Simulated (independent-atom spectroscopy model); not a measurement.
Simulated without chemical shifts from Dirac-Slater cross sections, dipole angular factors and TPP-2M paths; analyser transmission is flat. The TPP-2M gap parameter is set to 0, which shortens the paths if the solid is an insulator. At this photon energy non-dipole terms are ignored and TPP-2M is extrapolated. Listed are full shells bound by more than 14 eV, with kinetic energy above 150 eV and area above 1 % of the strongest (a doublet is listed only if both partners pass the cuts on binding and kinetic energy, and then whole if its stronger partner passes 1 %); Auger lines and the 2s levels of N, O and F are left out, and shallow levels are bands in real solids. Conditions: photon energy 2984.3 eV, 45° between source and analyser; density 7.705 g/cm³.

**Question.** Every element of the compound shows at least one peak. Which elements are present, and in what ratio?

| binding energy (eV) | relative intensity |
| --- | --- |
| 20.0 | 4.8 |
| 36.0 | 1.7 |
| 142.6 | 38.6 |
| 271.0 | 20.4 |
| 286.0 | 10.5 |
| 378.6 | 8.3 |
| 532.0 | 6.8 |
| 685.4 | 10.2 |
| 1189.6 | 100.0 |
| 1221.9 | 70.0 |
| 1544.0 | 56.5 |
| 1688.0 | 25.8 |
| 1881.0 | 15.2 |

In this model the signal per atom, relative to the largest, is 1.00 for the peak at 1189.6, 0.0677 for the peak at 532.0, 0.102 for the peak at 685.4.

**Answer.** GdOF. Assignments: 20.0 Gd 5p, 36.0 Gd 5s, 142.6 Gd 4d, 271.0 Gd 4p3/2, 286.0 Gd 4p1/2, 378.6 Gd 4s, 532.0 O 1s, 685.4 F 1s, 1189.6 Gd 3d5/2, 1221.9 Gd 3d3/2, 1544.0 Gd 3p3/2, 1688.0 Gd 3p1/2, 1881.0 Gd 3s. Intensity over signal per atom gives Gd 100.0/1.00 ≈ 100, O 6.8/0.0677 ≈ 100, F 10.2/0.102 ≈ 100, in the ratio 1 : 1 : 1.
